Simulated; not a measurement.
WO₃:
```xyz
4
Lattice="3.8262 0.0000 0.0000 0.0000 3.8262 0.0000 0.0000 0.0000 3.8262" Properties=species:S:1:pos:R:3 pbc="T T T"
W      0.0000     0.0000     0.0000
O      1.9131     0.0000     0.0000
O      0.0000     0.0000     1.9131
O      0.0000     1.9131     0.0000
```

Relaxed with PBE.

Problem. Give the optical modes at the zone centre with their infrared and Raman activity from DFPT, PBE in a plane-wave PAW code.

Solution. Transverse frequencies, without the LO–TO term; a row sums one degenerate level.

```csv
ω (cm⁻¹),degeneracy,IR ((D/Å)²/amu),Raman (Å⁴/amu),activity,symmetry
304i,3,371.61,0,IR,T1u
230,3,0.00,0,silent,T2u
552,3,133.08,0,IR,T1u
```

Problem. How high does the top mode go among those that the LO–TO term moves?

Solution. 875 cm⁻¹ for q along x.

Space group Pm-3m (ReO3 type). A made-up cell: these elements were put on the sites of a structure type; the Crystallography Open Database copy checked does not list it. COD files the formula under space group No. 2, 14, 62, 129, 130, 191, so this cell is another polymorph or a model. Whether it is the stable phase at ambient conditions was not checked. Symmetry was held in the PBE relaxation. At this level the phase is dynamically unstable (imaginary phonons). No spin polarisation was allowed. No Hubbard U is applied. Scalar-relativistic: spin–orbit coupling is off unless named, which matters more the heavier the elements.

Potentials: the later of the program's two PAW sets.
